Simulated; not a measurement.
A run. Input:

Input:
```yaml
crystal:
  lattice:
    - [3.1779243792, 0.0, 0.0]
    - [-1.5889621896, 2.7521632437, 0.0]
    - [0.0, 0.0, 2.9868952165]
  atoms:
    - { symbol: Sn, position: [0.0, 0.0, 0.0] }
kpoints:
  mp_grid: { grid: [15, 15, 14] }
  band_path:
    path:
      - [[0.0, 0.0, 0.0], [0.5, 0.0, 0.0], [0.3333333333, 0.3333333333, 0.0], [0.0, 0.0, 0.0], [0.0, 0.0, 0.5], [0.5, 0.0, 0.5], [0.3333333333, 0.3333333333, 0.5], [0.0, 0.0, 0.5]]  # Γ-M-K-Γ-A-L-H-A
      - [[0.5, 0.0, 0.5], [0.5, 0.0, 0.0]]  # L-M
      - [[0.3333333333, 0.3333333333, 0.5], [0.3333333333, 0.3333333333, 0.0]]  # H-K
    npoints: 12
basis: { xc_grid: 2 }
hamiltonian:
  xc: lda
  pseudopotentials: { kind: paw }
scf:
  n_extra_bands: 8
  convergence: { dr2_threshold: 0.0000000001 }
  occupations: { method: gaussian, width: 0.1 }
checkpoint: { write: metal.run }
output:
  forces: true
  stress: true
  eigenvalues: true
  cutoff_correction: 700 eV
  dos:
    e_range: [-15.0, 12.0]
    de: 0.05
    nscf_kmesh: { grid: [22, 22, 21] }
    projected: { site_lists: { cell: [Sn] } }
```

Output (shortened):

```
Pseudopotential: Sn, paw, valence charge 14
Functional definition: SPW92
Crystal: 1 atoms, lattice volume = 26.124 Å³
Basis set: ecut = 420 eV, 525 PW (Γ), exchange–correlation on 48×48×40 points (8 copies of the dense FFT grid, shifted against one another)
Bands: 15, of which v1, the nominal top of the filled ones, is band 7 counted from 1 (6 counted from 0)
Symmetry: 24 space group operations
Space group: P6/mmm (ITA 191), of the structure as read, at distance tolerance 3.0e-5 Å
k-points: 216 of 3150
SCF iter   1: F=—  HF=-5879.537529 eV  |F-HF|=—  |Δ(HF+E_count)|=         —  Δρ=7.16e-3  dr2=5.77e-3  ethr=1.77e-3  ⟨swp⟩=5.0  Hψ=18236  notcnv=0  defer=217
preconditioner: auto → none
SCF iter   2: F=—  HF=-5879.534844 eV  |F-HF|=—  |Δ(HF+E_count)|=   2.68e-3  Δρ=3.66e-3  dr2=1.56e-3  ethr=4.12e-5  ⟨swp⟩=1.2  Hψ=5034  notcnv=0  defer=239
SCF iter   3: F=—  HF=-5879.534242 eV  |F-HF|=—  |Δ(HF+E_count)|=   6.02e-4  Δρ=1.90e-4  dr2=9.20e-6  ethr=1.12e-5  ⟨swp⟩=2.2  Hψ=3769  notcnv=0  defer=239
SCF iter   4: F=—  HF=-5879.534237 eV  |F-HF|=—  |Δ(HF+E_count)|=   4.80e-6  Δρ=1.10e-4  dr2=2.45e-6  ethr=6.57e-8  ⟨swp⟩=2.0  Hψ=4155  notcnv=0  defer=239
SCF iter   5: F=—  HF=-5879.534236 eV  |F-HF|=—  |Δ(HF+E_count)|=   1.26e-6  Δρ=9.06e-6  dr2=1.48e-8  ethr=1.75e-8  ⟨swp⟩=2.0  Hψ=4048  notcnv=0  defer=239
SCF iter   6: F=—  HF=-5879.534236 eV  |F-HF|=—  |Δ(HF+E_count)|=   3.00e-7  Δρ=1.25e-6  dr2=3.24e-10  ethr=1.06e-10  ⟨swp⟩=2.1  Hψ=4078  notcnv=0  defer=239
SCF iter   7: F=-5879.534236 eV  HF=-5879.534236 eV  |F-HF|=1.18e-11  |Δ(HF+E_count)|=  1.28e-10  Δρ=1.71e-7  dr2=6.91e-12  ethr=1.00e-12  ⟨swp⟩=8.6  Hψ=13853  notcnv=0
SCF 1 converged in 7 iterations: F = -5879.534236 eV  dr2 = 6.91e-12
NSCF: frozen V_eff on 111 k-points
NSCF: frozen V_eff on 572 k-points
SCF converged after 7 iterations
Free energy (F): -5879.534236 eV
Harris-Foulkes:  -5879.534236 eV  (|F-HF|=1.18e-11)
Internal energy: -5879.531321 eV  (E = F + TS)
E sigma→0 (E₀):  -5879.532779 eV
Entropy (-TS):   -0.002915 eV (-2.915 meV/atom)
Estimated correction to a cutoff of 700 eV: -0.001150 eV
Fermi energy:    11.021968 eV
--- Per-component energies (eV) ---
  E_band       = -78.175893
  E_kinetic    = 188.427473
  E_local      = -826.920700  (includes V_loc(G=0)·N_el)
  E_nonlocal   = -28.056535
  E_hartree    = 521.029555
  E_xc         = -379.568071
  E_vxc        = -99.274450  (∫ρ·V_xc dr)
  E_paw        = -3994.413732  (= ΣΔE_a)
  E_vpaw       = -354.410902  (= ΣTr[D̂ρ^β])
  E_aug_tail   =  0.000000  (compensation charges beyond the density's cutoff)
  E_ewald      = -1360.454210
  E_core_change = 0.424898  (= ΣΔE_core)
  E_smearing   = -0.002915  (= −TS)
  E_closure    = 0.000000  (closes the sum)
  Σ components = -5879.534236   (vs F -5879.534236, Δ=0.00e0)
  [band-id]    e_kinetic+e_local+e_nonlocal+2·e_hartree+e_vxc+e_vpaw+e_augmentation_tail = -78.176004   (vs E_band -78.175893, Δ=-1.11e-4)
--- Forces (eV/Å), atoms counted from 1 ---
  atom   1  Sn     0.00000000     0.00000000     0.00000000
  max |Σ_I F_I| component: 0.0 eV/Å
--- Stress (GPa, compression-positive) ---
       -0.003372       0.000000       0.000000
        0.000000      -0.003372       0.000000
        0.000000       0.000000      -0.005733
  P = ⅓ Tr σ = -0.0042 GPa (-0.042 kbar)
--- Band table (eV; the first three rows and the last of 216) ---
  k-point 0: bands = ["-10.6375", "-10.4305", "-10.4305", "-10.1861", "-10.1861", "-0.4700", "16.4808", "18.2536", "18.2536", "20.1155", "22.1076", "23.2497", "23.2497", "23.7395", "34.2411"]
  k-point 1: bands = ["-10.6186", "-10.4296", "-10.4296", "-10.1926", "-10.1926", "-0.3830", "15.3308", "18.3563", "18.3563", "21.2717", "22.1800", "23.3120", "23.3120", "23.8847", "33.7134"]
  k-point 2: bands = ["-10.5656", "-10.4271", "-10.4271", "-10.2107", "-10.2107", "-0.1217", "13.3652", "18.6587", "18.6587", "22.3950", "22.7888", "23.4996", "23.4996", "24.7814", "32.4771"]
  k-point 215: bands = ["-10.4181", "-10.4181", "-10.3059", "-10.3059", "-10.0641", "8.5693", "10.0104", "10.7154", "10.7154", "15.5251", "15.5251", "30.8460", "31.3604", "31.3604", "31.9404"]
```

Cost: roughly 14 core-seconds on shared cores.

The start of the workflow was typed in or built on a structure type; neither database checked (COD, Materials Project) lists it. It is not the phase usual at ambient conditions (space group No. 141). The LDA relaxation kept the symmetry of its start; its stability against distortions is not shown here. Spin–orbit coupling is left out wherever it is not named.

Potentials: the later of the program's two PAW sets.

The program is a plane-wave DFT code.
